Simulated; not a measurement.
Clean, relaxed (001) surface of GaN, space group P6_3mc (No. 186) (top face towards +c; atoms held fixed, by place in the list: 1, 2, 3, 4):

```xyz
8
Lattice="3.1826 0.0000 0.0000 -1.5913 2.7562 0.0000 0.0000 0.0000 25.4180" Properties=species:S:1:pos:R:3 pbc="T T T"
N     0.0000    1.8375    8.5000
Ga    1.5913    0.9187    9.1398
N     1.5913    0.9187   11.0927
Ga    0.0000    1.8375   11.7325
N     0.0000    1.8375   13.7514
Ga    1.5913    0.9187   14.3051
N     1.5913    0.9187   16.3560
Ga    0.0000    1.8375   16.9240
```

Method: DFT PBEsol, scalar-relativistic, plane waves, PAW. Settings: cutoff 420 eV, Γ-centred mesh 9×9×1 on the computed 8-atom cell, Gaussian smearing of 0.05 eV; no spin polarisation. A dipole correction removes the field between periodic images along c.

CO is adsorbed on the top face, one adsorbate per 8.8 Å², and relaxed from 3 starting sites (fractions of a and b). The adsorption energy is E(slab + adsorbate) − E(slab) − E(free adsorbate, spin-polarised where open-shell). Heights count from the highest slab atom after relaxation. Δφ is the top face's. Δp counts per cell along +c. Bonded neighbours lie within 1.25 times the sum of covalent radii (1.35 for H) and, on that scale, within 12 % of the closest. With the adsorbate the cell is lengthened along c to keep the vacuum.

| start | ends at | E_ads (eV) | height (Å) | shortest contact | Δφ (eV) | Δp (e·Å) | whole? |
| --- | --- | --- | --- | --- | --- | --- | --- |
| top (Ga) at (0.33, 0.67) | (0.33, 0.67), 1 bonded neighbour (Ga) | -0.88 | 2.05 | C–Ga 2.05 Å | +1.07 | -0.053 | yes |
| hollow (Ga-N) at (0.00, 0.00) | (0.00, 0.00), 0 bonded neighbours | -0.74 | 1.84 | C–Ga 2.60 Å | +1.90 | -0.097 | yes |
| bridge (N-Ga) at (0.00, 0.50) | (0.33, 0.66), 1 bonded neighbour (Ga) | -0.88 | 2.05 | C–Ga 2.05 Å | +1.07 | -0.053 | yes |


Each end is the local minimum or symmetric point that its start leads to. This ideal cut is polar: the work functions of its two faces differ by 3.8 eV. Real polar faces reconstruct or get covered, and then bind electron donors or acceptors far more weakly.

For at least one of the starts the bottom face's work function also shifts by over 0.1 eV: the slab is too thin to screen the adsorbate, so the work functions aren't converged with thickness.

Spin polarisation was left out, and a magnetic state may lie lower.

Wall times, where recorded: PBEsol cell relaxation (4 atoms), 16 s on 4 threads; PBEsol relaxation (5 runs, 2 to 10 atoms), 14 s to 3.2 min each on 1 to 2 threads. They ran on AMD EPYC 9R45 (Zen 5) or Intel Xeon Platinum 8259CL (Skylake/Cascade Lake), where recorded. Launch command of the longest: `dft run input.yaml --threads 2 --pin off --max-ram 5120MiB --backend cpu --events-out ev --progress --plain --runs-dir out`. This isn't a like-for-like benchmark. Some hosts were shared with other jobs. The program was a development build.
